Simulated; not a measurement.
W2CO2:
```
CELL_PARAMETERS angstrom
      3.10972     0.00000     0.00000
     -1.55486     2.69310     0.00000
      0.00000     0.00000    35.00000
ATOMIC_POSITIONS crystal
  O  0.33333 0.66667 0.43592
  W  0.66667 0.33333 0.46839
  C  0.00000 0.00000 0.50000
  W  0.33333 0.66667 0.53161
  O  0.66667 0.33333 0.56408
```
Free-standing layer in the xy plane with vacuum along z and no interaction between images.

Relaxed with PBE.

Problem. All from the unnamed program at the PBE level (PAW), unless another level is named. Give the electronic character.

Solution. metallic.

Problem. Give the work function.

Solution. 5.87 eV.

Problem. And the gap with spin–orbit coupling?

Solution. none.

Space group P-3m1 (M2XT2 MXene (fcc sites)-type). The layer was built on a layer type; whether it exists free-standing was not checked. Only this placing of the oxygens (fcc sites, in line with the tungsten of the far side) was run. With the oxygens in line with the carbons instead, the layer may lie lower in energy and have another electronic character, so the answers hold for this structure only. The cell was relaxed with PBE under the symmetry of its start; its stability against distortions is not shown here. The run is not spin-polarised. No Hubbard U is applied. Spin–orbit coupling is left out wherever it is not named.

Potentials: the later of the program's two PAW sets.
